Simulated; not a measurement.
# Property card for Tb

Tb:
```yaml
crystal:
  lattice:
    - [3.44042, 0.00000, 0.00000]
    - [-1.72021, 2.97949, 0.00000]
    - [0.00000, 0.00000, 16.79284]
  atoms:
    - { symbol: Tb, position: [0.66667, 0.33333, 0.91659] }
    - { symbol: Tb, position: [0.33333, 0.66667, 0.08341] }
    - { symbol: Tb, position: [0.33333, 0.66667, 0.41659] }
    - { symbol: Tb, position: [0.66667, 0.33333, 0.58341] }
    - { symbol: Tb, position: [0.00000, 0.00000, 0.25000] }
    - { symbol: Tb, position: [0.00000, 0.00000, 0.75000] }
```

Space group P6_3/mmc (No. 194); conventional cell a = b = 3.4404 Å, c = 16.7928 Å, α = β = 90.00°, γ = 120.00°.

Method: PBEsol (plane waves, PAW). Geometry: relaxed at this level of theory. Other levels are named where they apply.

### Cell and energy

Volume per atom: 28.69 Å³
Density: 9.20 g/cm³

### Electronic structure

- Electronic character: metallic (no gap)
- Density of states at the Fermi level: 6.1 states/eV per atom (mean over ±0.08 eV)

### Magnetism

- Magnetic order = ferrimagnetic
- Net moment (magnitude) = 1.94 μB per atom

The workflow started from a Materials Project entry (that database holds measured and hypothetical structures alike). Its sites differ from those of the usual phase in this space group: another stacking or structure type. Symmetry was held in the PBEsol relaxation; the structure's stability against distortions is not shown here. The run started spin-polarised. Spin order of the final state: ferrimagnetic, the only order run, not a proven ground state. The 4f shell is in the valence, and the state reached may lie above the lowest one. The program gave a warning on the electronic state, which may not be the lowest. No Hubbard U is applied. Axis ratios of metals converge slowly with the k-mesh, so a and c are less sure than the volume. Spin–orbit coupling is left out wherever it is not named.

Potentials: the later of the program's two PAW sets.
